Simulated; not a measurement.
ScAs:
```
ScAs
1.0
    0.00000     2.74178     2.74178
    2.74178     0.00000     2.74178
    2.74178     2.74178     0.00000
As Sc
1 1
Direct
  0.50000   0.50000   0.50000
  0.00000   0.00000   0.00000
```

Relaxed with PBE. Special points in fractions of this cell's reciprocal vectors: Γ (0.000, 0.000, 0.000); X (0.500, 0.000, 0.500); U (0.625, 0.250, 0.625); K (0.375, 0.375, 0.750); L (0.500, 0.500, 0.500); W (0.500, 0.250, 0.750).

Q: List the band energies nearest the Fermi level at these points for PBE in a plane-wave PAW code.

A: In eV from the Fermi level; about four levels below and three above (degenerate sets whole), none deeper than 8.9 eV; points with the same levels are listed once.

```csv
k,below,above
Γ,–,0.93 0.93 0.93
X,-3.65 -0.92 -0.92 -0.48,2.08 2.91 2.91
U,-3.32 -3.06 -1.50,1.15 2.66 3.01
L,-4.78 -1.90 -1.90,2.50 2.50 2.93
W,-2.97 -2.97 -2.39,2.22 2.22 2.80
```

Space group Fm-3m (rock salt). The workflow started from an entry of the Crystallography Open Database (COD). Whether it is the stable phase at ambient conditions was not checked. The cell was relaxed with PBE under the symmetry of its start; whether a distortion lowers the energy is not shown. No spin polarisation was allowed. Spin–orbit coupling is left out wherever it is not named.

Potentials: the later of the program's two PAW sets.
